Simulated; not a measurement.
Sc₂Si₂O₇:
```
Sc2Si2O7
1.0
    3.23958     4.24446     0.00000
   -3.23958     4.24446     0.00000
   -1.02930     0.00000     4.58112
Sc Si O
2 2 7
Direct
  0.69045   0.69045   0.00000
  0.30955   0.30955   0.00000
  0.22611   0.77389   0.40729
  0.77389   0.22611   0.59271
  0.60475   0.07761   0.78812
  0.39525   0.92239   0.21188
  0.07761   0.60475   0.21188
  0.92239   0.39525   0.78812
  0.00000   0.00000   0.50000
  0.60308   0.39692   0.27858
  0.39692   0.60308   0.72142
```

Cartesian axes are those of the cell as given.

Problem. Give the high-frequency dielectric tensor and the Born effective charge tensors of the independent atoms from DFPT, the unnamed program at the PBEsol level (PAW).

Solution. 
ε∞:
```
3.73  0.00  0.05
0.00  3.63  0.00
0.05  0.00  3.43
```
Z* of atom 1 (Sc), rows: field, columns: displacement, in e:
```
4.06  0.00  0.14
0.00  3.93  0.00
0.20  0.00  3.18
```
Z* of atom 3 (Si), rows: field, columns: displacement, in e:
```
 3.73   0.00  -0.04
 0.00   3.40   0.00
-0.16   0.00   3.89
```
Z* of atom 5 (O), rows: field, columns: displacement, in e:
```
-2.23   0.25   0.09
 0.32  -2.25   0.78
 0.10   0.73  -1.82
```
Z* of atom 9 (O), rows: field, columns: displacement, in e:
```
-3.30   0.00   0.59
 0.00  -1.21   0.00
 0.55   0.00  -1.49
```
Z* of atom 10 (O), rows: field, columns: displacement, in e:
```
-1.68   0.00  -0.58
 0.00  -2.22   0.00
-0.52   0.00  -2.68
```

Space group C2/m. The first step of the workflow began from a Materials Project structure, measured or hypothetical; the Crystallography Open Database files this formula in space group No. 12, but the cells were not matched. Whether it is the stable phase at ambient conditions was not checked. The cell was relaxed with PBEsol under the symmetry of its start; its stability against distortions is not shown here. The run is not spin-polarised.

Potentials: the later of the program's two PAW sets.
